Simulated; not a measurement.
Input file for the unnamed code:

Unnamed-code input:
```yaml
crystal:
  lattice:
    - [-2.795, 2.795, 2.795]
    - [2.795, -2.795, 2.795]
    - [2.795, 2.795, -2.795]
  atoms:
    - { symbol: Rb, position: [0.0, 0.0, 0.0] }
kpoints:
  mp_grid: { grid: [10, 10, 10] }
basis: { xc_grid: 2 }
hamiltonian:
  xc: pbesol
  pseudopotentials: { kind: paw }
scf:
  occupations: { method: gaussian, width: 0.1 }
relax:
  f_tol: 0.01
  max_steps: 60
  cell: { stress_tol: 0.004 }
output: { eigenvalues: true }
```

Output (shortened):

```
Relaxation: its limit of steps is 60 (relax.max_steps)
Pseudopotentials: kind: paw
Pseudopotential: Rb, paw, valence charge 9
Functional definition: PBEsol
Crystal: 1 atoms, lattice volume = 87.338 Å³
Basis set: ecut = 420 eV, 1721 PW (Γ), exchange–correlation on 72×72×72 points (8 copies of the dense FFT grid, shifted against one another)
Bands: 9, of which v1, the nominal top of the filled ones, is band 5 counted from 1 (4 counted from 0)
Symmetry: 48 space group operations
Space group: Im-3m (ITA 229), of the structure as read, at distance tolerance 4.4e-5 Å
k-points: 47 of 1000
PAW frozen core: Rb, regenerated for the run's functional, and the local potential with it
Initial wavefunctions: pseudopotential atomic-orbital guess
Eigensolver: davidson
Functional: x = pbesol(κ = 0.804, μ = 0.12345679012345678), c = pbesol(β = 0.046)
SCF iter   1: F=—  HF=-3216.991173 eV  |F-HF|=—  |Δ(HF+E_count)|=         —  Δρ=6.19e-4  dr2=1.23e-4  ethr=1.77e-3  ⟨swp⟩=7.0  Hψ=3501  notcnv=0
all-band conjugate gradients solve this SCF's bands
preconditioner: auto → Kerker (q_TF=auto, 1.868 Å⁻¹)
SCF iter   2: F=—  HF=-3216.991905 eV  |F-HF|=—  |Δ(HF+E_count)|=   7.32e-4  Δρ=2.90e-4  dr2=2.75e-5  ethr=1.37e-6  ⟨swp⟩=3.3  Hψ=1144  notcnv=0
SCF iter   3: F=—  HF=-3216.991919 eV  |F-HF|=—  |Δ(HF+E_count)|=   1.41e-5  Δρ=4.04e-5  dr2=1.15e-6  ethr=3.06e-7  ⟨swp⟩=2.0  Hψ=621  notcnv=0
SCF iter   4: F=—  HF=-3216.991919 eV  |F-HF|=—  |Δ(HF+E_count)|=   2.37e-7  Δρ=1.96e-5  dr2=4.12e-7  ethr=1.27e-8  ⟨swp⟩=1.0  Hψ=409  notcnv=0
iter 5 did not close the SCF: its close was put off for the readings that it lacked (scf_convergence_deferred on its scf_iter line)
SCF iter   5: F=-3216.991919 eV  HF=-3216.991919 eV  |F-HF|=1.57e-8  |Δ(HF+E_count)|=   3.38e-8  Δρ=4.23e-6  dr2=4.67e-8  ethr=4.58e-9  ⟨swp⟩=2.1  Hψ=579  notcnv=0
SCF iter   6: F=-3216.991919 eV  HF=-3216.991919 eV  |F-HF|=4.46e-10  |Δ(HF+E_count)|=   6.10e-9  Δρ=1.75e-6  dr2=4.66e-9  ethr=5.19e-10  ⟨swp⟩=4.3  Hψ=1894  notcnv=0
SCF 1 converged in 6 iterations: F = -3216.991919 eV  dr2 = 4.66e-9
relax step   1: F+E_penalty+E_count = -3216.99191893 eV  Δ(F+E_penalty+E_count) = +0.000e0 eV  max|allowed force component| = 0.000e0 eV/Å  Δτ_max = 0.0000 Å  P = -0.027 GPa  Ω = 87.338 Å³  (6 SCF iters, dr2 threshold 1.00e-7 eV, accepted)
density extrapolation: transplant  |δρ|_rms = 2.006e-3 e/Å³  SAD shift = 2.022e-4 e/Å³
Crystal: 1 atoms, lattice volume = 87.264 Å³
Initial density: handed on by an earlier stage of this run
Initial wavefunctions: those handed on with the density
iter 1 solved again at ethr=4.70e-10 eV; its pass at ethr=3.10e-3 eV (dr2=4.23e-8 eV) is discarded
SCF iter   1: F=—  HF=-3216.991931 eV  |F-HF|=—  |Δ(HF+E_count)|=         —  Δρ=3.74e-6  dr2=3.38e-8  ethr=4.70e-10  ⟨swp⟩=3.1  Hψ=4069  notcnv=0
preconditioner: auto → Kerker (q_TF=auto, 1.868 Å⁻¹)
SCF iter   2: F=—  HF=-3216.991931 eV  |F-HF|=—  |Δ(HF+E_count)|=   6.35e-8  Δρ=2.47e-6  dr2=1.68e-8  ethr=3.75e-10  ⟨swp⟩=1.0  Hψ=423  notcnv=0
SCF iter   3: F=-3216.991931 eV  HF=-3216.991931 eV  |F-HF|=1.16e-10  |Δ(HF+E_count)|=   6.59e-9  Δρ=8.43e-7  dr2=1.01e-9  ethr=1.98e-11  ⟨swp⟩=3.4  Hψ=1643  notcnv=0
SCF 2 converged in 3 iterations: F = -3216.991931 eV  dr2 = 1.01e-9
relax step   2: F+E_penalty+E_count = -3216.99193087 eV  Δ(F+E_penalty+E_count) = -1.194e-5 eV  max|allowed force component| = 0.000e0 eV/Å  Δτ_max = 0.0000 Å  P = -0.024 GPa  Ω = 87.264 Å³  energy of the carried Pulay correction = +1.095e-7 eV  (3 SCF iters, dr2 threshold 1.79e-9 eV, accepted)
density extrapolation: transplant  |δρ|_rms = 2.008e-3 e/Å³  SAD shift = 2.010e-3 e/Å³
Crystal: 1 atoms, lattice volume = 86.531 Å³
iter 1 solved again at ethr=3.86e-8 eV; its pass at ethr=3.10e-3 eV (dr2=3.47e-6 eV) is discarded
SCF iter   1: F=—  HF=-3216.991986 eV  |F-HF|=—  |Δ(HF+E_count)|=         —  Δρ=2.64e-5  dr2=1.53e-6  ethr=3.86e-8  ⟨swp⟩=3.0  Hψ=4070  notcnv=0
preconditioner: auto → Kerker (q_TF=auto, 1.871 Å⁻¹)
SCF iter   2: F=—  HF=-3216.991988 eV  |F-HF|=—  |Δ(HF+E_count)|=   1.82e-6  Δρ=1.72e-5  dr2=7.19e-7  ethr=1.70e-8  ⟨swp⟩=1.0  Hψ=423  notcnv=0
SCF iter   3: F=—  HF=-3216.991987 eV  |F-HF|=—  |Δ(HF+E_count)|=   4.12e-7  Δρ=5.42e-6  dr2=4.53e-8  ethr=7.99e-9  ⟨swp⟩=2.5  Hψ=625  notcnv=0
SCF iter   4: F=-3216.991987 eV  HF=-3216.991987 eV  |F-HF|=1.48e-9  |Δ(HF+E_count)|=   3.46e-9  Δρ=1.17e-6  dr2=1.24e-9  ethr=1.64e-11  ⟨swp⟩=4.0  Hψ=1813  notcnv=0
SCF 3 converged in 4 iterations: F = -3216.991987 eV  dr2 = 1.24e-9
relax step   3: F+E_penalty+E_count = -3216.99198738 eV  Δ(F+E_penalty+E_count) = -5.651e-5 eV  max|allowed force component| = 0.000e0 eV/Å  Δτ_max = 0.0000 Å  P = +0.000 GPa  Ω = 86.531 Å³  energy of the carried Pulay correction = +1.196e-6 eV  (4 SCF iters, dr2 threshold 1.47e-9 eV, accepted)
Crystal: 1 atoms, lattice volume = 86.531 Å³
Initial wavefunctions: pseudopotential atomic-orbital guess (no wavefunctions were taken with the density)
iter 1 solved again at ethr=1.08e-7 eV; its pass at ethr=3.10e-3 eV (dr2=9.69e-6 eV) is discarded
SCF iter   1: F=—  HF=-3216.991986 eV  |F-HF|=—  |Δ(HF+E_count)|=         —  Δρ=1.88e-6  dr2=1.46e-9  ethr=1.08e-7  ⟨swp⟩=3.9  Hψ=5047  notcnv=0
preconditioner: auto → Kerker (q_TF=auto, 1.871 Å⁻¹)
SCF iter   2: F=—  HF=-3216.991986 eV  |F-HF|=—  |Δ(HF+E_count)|=   3.92e-7  Δρ=9.67e-7  dr2=6.57e-10  ethr=1.63e-11  ⟨swp⟩=2.8  Hψ=748  notcnv=0
SCF iter   3: F=—  HF=-3216.991986 eV  |F-HF|=—  |Δ(HF+E_count)|=  9.17e-10  Δρ=2.49e-7  dr2=9.53e-11  ethr=7.30e-12  ⟨swp⟩=2.5  Hψ=639  notcnv=0
SCF iter   4: F=—  HF=-3216.991986 eV  |F-HF|=—  |Δ(HF+E_count)|=  4.55e-11  Δρ=7.71e-8  dr2=1.17e-11  ethr=1.06e-12  ⟨swp⟩=2.4  Hψ=580  notcnv=0
SCF iter   5: F=—  HF=-3216.991986 eV  |F-HF|=—  |Δ(HF+E_count)|=  1.82e-12  Δρ=3.96e-8  dr2=6.86e-13  ethr=1.30e-13 (applied; sched 1.00e-12)  ⟨swp⟩=2.5  Hψ=603  notcnv=0
SCF iter   6: F=-3216.991986 eV  HF=-3216.991986 eV  |F-HF|=9.09e-13  |Δ(HF+E_count)|=  1.36e-12  Δρ=5.65e-9  dr2=1.21e-14  ethr=1.00e-12  ⟨swp⟩=2.6  Hψ=1497  notcnv=0
SCF 4 converged in 6 iterations: F = -3216.991986 eV  dr2 = 1.21e-14
relax step   4: F+E_penalty+E_count = -3216.99198626 eV  Δ(F+E_penalty+E_count) = +1.120e-6 eV  max|allowed force component| = 0.000e0 eV/Å  Δτ_max = 0.0000 Å  P = +0.000 GPa  Ω = 86.531 Å³  stress off target by 2.14e-4 GPa  SCF on the basis re-selected at this cell (its energy is not comparable with the rows above)  (6 SCF iters)
basis re-selected at this cell: Δ(F+E_penalty+E_count) = +1.120e-6 eV, ΔP =  0.000 GPa vs the last step
SCF converged after 6 iterations
Free energy (F): -3216.991986 eV
Harris-Foulkes:  -3216.991986 eV  (|F-HF|=9.09e-13)
Internal energy: -3216.985751 eV  (E = F + TS)
E sigma→0 (E₀):  -3216.988868 eV
Entropy (-TS):   -0.006236 eV (-6.236 meV/atom)
Fermi energy:    2.089759 eV
--- Per-component energies (eV) ---
  E_band       = -117.100408
  E_kinetic    = 190.890768
  E_local      = -699.802985  (includes V_loc(G=0)·N_el)
  E_nonlocal   = 175.164264
  E_hartree    = 194.541989
  E_xc         = -127.776740
  E_vxc        = -134.301515  (∫ρ·V_xc dr)
  E_paw        = -2569.279908  (= ΣΔE_a)
  E_vpaw       = -38.134918  (= ΣTr[D̂ρ^β])
  E_aug_tail   = -0.000001  (compensation charges beyond the density's cutoff)
  E_ewald      = -380.846809
  E_core_change = 0.123671  (= ΣΔE_core)
  E_smearing   = -0.006236  (= −TS)
  E_closure    =  0.000000  (closes the sum)
  Σ components = -3216.991986   (vs F -3216.991986, Δ=0.00e0)
  [band-id]    e_kinetic+e_local+e_nonlocal+2·e_hartree+e_vxc+e_vpaw+e_augmentation_tail = -117.100408   (vs E_band -117.100408, Δ=2.52e-7)
--- Forces (eV/Å), atoms counted from 1 ---
  atom   1  Rb     0.00000000     0.00000000     0.00000000
  max |Σ_I F_I| component: 0.0 eV/Å
--- Stress (GPa, compression-positive) ---
        0.000214       0.000000       0.000000
        0.000000       0.000214       0.000000
        0.000000       0.000000       0.000214
  P = ⅓ Tr σ = 0.0002 GPa (0.002 kbar)
  The stress holds the Pulay correction. Without it, at fixed plane waves, as pw.x and ABINIT print it: P =  0.0000 GPa
  The stress includes an estimate of the error left by incomplete SCF convergence (largest component  0.0000 GPa; it does not cover the PAW one-centre terms).
--- Band table (eV; the first three rows and the last of 47) ---
  k-point 0: bands = ["-26.7404", "-10.7797", "-10.7797", "-10.7797", "0.0440", "5.8146", "5.8146", "5.8146", "6.7966"]
  k-point 1: bands = ["-26.7399", "-10.7910", "-10.7833", "-10.7797", "0.1677", "5.6186", "5.6460", "5.9299", "6.5677"]
  k-point 2: bands = ["-26.7386", "-10.8202", "-10.7929", "-10.7797", "0.5264", "4.9646", "5.2989", "6.2704", "6.5490"]
  k-point 46: bands = ["-26.7308", "-10.8616", "-10.8616", "-10.8616", "3.3181", "3.3181", "5.4566", "5.4566", "5.4566"]
  band table: 9 of 9 bands, residual norms ≤ 1.0e-3 eV
--- Relaxed structure (3 steps of the walk, 3 accepted, 1 SCFs on fresh bases) ---
  F+E_penalty+E_count = -3216.99198626 eV   max|allowed force component| = 0.000e0 eV/Å   (the final SCF, on the basis selected at the relaxed cell)
to start a new deck from the relaxed geometry:
  cell:  # Å, volume = 86.5305 Å³
    - [-2.786354837027697, 2.786354837027697, 2.786354837027697]
    - [2.786354837027697, -2.786354837027697, 2.786354837027697]
    - [2.786354837027697, 2.786354837027697, -2.786354837027697]
  atoms:
    - { symbol: Rb, position: [0.0, 0.0, 0.0] }
```

Cost: very roughly 10 core-seconds on shared cores.

Symmetry was held in the PBEsol relaxation. Spin–orbit coupling is left out wherever it is not named.

Potentials: the later of the program's two PAW sets.

The unnamed code is a plane-wave DFT program.
